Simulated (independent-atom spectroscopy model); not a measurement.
Simulated without chemical shifts from Dirac-Slater cross sections, dipole angular factors and TPP-2M paths; analyser transmission is flat. The TPP-2M gap parameter is set to 0, which shortens the paths if the solid is an insulator. Listed are full shells bound by more than 14 eV, with kinetic energy above 150 eV and area above 1 % of the strongest (a doublet is listed only if both partners pass the cuts on binding and kinetic energy, and then whole if its stronger partner passes 1 %); Auger lines and the 2s levels of N, O and F are left out, and shallow levels are bands in real solids. Conditions: photon energy 1486.7 eV, 45° between source and analyser; density 13.692 g/cm³.

Problem. Every element of the compound shows at least one peak. Which elements are present, and in what ratio?

| binding energy (eV) | relative intensity |
| --- | --- |
| 23.1 | 3.2 |
| 24.4 | 1.7 |
| 34.6 | 9.3 |
| 40.5 | 71.1 |
| 42.9 | 55.9 |
| 43.8 | 1.6 |
| 45.6 | 4.1 |
| 83.0 | 4.0 |
| 155.8 | 18.8 |
| 157.7 | 12.9 |
| 260.5 | 100.0 |
| 273.9 | 69.1 |
| 298.8 | 21.8 |
| 310.6 | 11.2 |
| 392.0 | 8.2 |
| 446.8 | 45.7 |
| 518.7 | 17.1 |
| 625.4 | 13.0 |

In this model the signal per atom, relative to the largest, is 0.437 for the peak at 298.8, 1.00 for the peak at 260.5.

Solution. YRe₂. Assignments: 23.1 Y 4p3/2, 24.4 Y 4p1/2, 34.6 Re 5p3/2, 40.5 Re 4f7/2, 42.9 Re 4f5/2, 43.8 Y 4s, 45.6 Re 5p1/2, 83.0 Re 5s, 155.8 Y 3d5/2, 157.7 Y 3d3/2, 260.5 Re 4d5/2, 273.9 Re 4d3/2, 298.8 Y 3p3/2, 310.6 Y 3p1/2, 392.0 Y 3s, 446.8 Re 4p3/2, 518.7 Re 4p1/2, 625.4 Re 4s. Intensity over signal per atom gives Y 21.8/0.437 ≈ 50, Re 100.0/1.00 ≈ 100, in the ratio 1 : 2.
